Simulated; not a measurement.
A relaxed structure of TiSi2. These are r2SCAN (plane waves to 500 eV, PAW, scalar-relativistic) values and carry that method's errors.

```
CELL_PARAMETERS angstrom
     -1.46879     1.69940     4.18449
      1.46879    -1.69940     4.18449
      1.46879     1.69940    -4.18449
ATOMIC_POSITIONS crystal
  Ti 0.00000 0.00000 0.00000
  Si 0.67111 0.67111 0.00000
  Si 0.32889 0.32889 0.00000
```

Problem. Find the space group and the Wyckoff positions (tolerance 0.01 Å).

Solution. Space group Immm (No. 71); a = 2.938 Å, b = 3.399 Å, c = 8.369 Å, α = 90.00°, β = 90.00°, γ = 90.00°

| atom | site | symmetry | x | y | z |
|---|---|---|---|---|---|
| Ti | 2a | mmm | 0.0000 | 0.0000 | 0.0000 |
| Si | 4i | mm2 | 0.0000 | 0.0000 | 0.3289 |

Problem. Give the shortest distances between elements (the closest pairs, up to four, under 3.6 Å).

Solution. Si–Si 2.61 Å; Si–Ti 2.66 Å; Ti–Ti 2.94 Å.

| Quantity | Result |
|---|---|
| Volume per atom | 13.93 Å³ |
| Density | 4.14 g/cm³ |
| Band gap | no gap (metallic) |
| Density of states at the Fermi level | about 0.40 states/eV/atom (0.05 eV Fermi–Dirac broadening, 21×21×21 k-mesh) |

No spin polarisation in the result.

The run could not lose the symmetry of its start.

The first start was generated by placing the elements on the sites of a structure type. Materials Project lists a structure of TiSi2 in the same space group, Immm (No. 71); the sites were not compared with it, nor with measured phases. Known forms of TiSi2 include space group No. 63, 70.
